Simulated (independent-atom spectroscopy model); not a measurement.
Simulated: angle-resolved photoelectron peak ratio of a uniform film on a substrate, with effective attenuation lengths from TPP-2M inelastic mean free paths (nominal band gaps) corrected for elastic scattering by the single-scattering albedo, Dirac-Hartree-Slater cross sections, magic-angle geometry in the dipole approximation. Angles are from the surface normal. Film SrTiO₃ (4.69 g/cm³) on InP (4.81 g/cm³), photon energy 1486.7 eV, peaks O 1s (film) and In 3d5/2 (substrate).

Attenuation lengths: 1.64 nm for the film peak in the film, 1.77 nm for the substrate peak in the film and 1.98 nm in the substrate.

Question: The model is R = R∞·[1 − exp(−d/(L_f cos θ))]/exp(−d/(L_s cos θ)), with L_f and L_s the lengths of the film and substrate peaks in the film, and R∞ = 0.4298 the ratio of the two bulk signals. How thick is the film?

| emission angle (°) | film/substrate ratio |
| --- | --- |
| 0 | 2.10 |
| 10 | 2.16 |
| 20 | 2.39 |
| 30 | 2.87 |
| 40 | 3.86 |
| 45 | 4.75 |
| 50 | 6.18 |
| 55 | 8.73 |

Answer: d = 3.1 nm. At normal emission 1 − exp(−d/L_f) = 0.848 and exp(−d/L_s) = 0.174, which gives R ≈ 2.10.
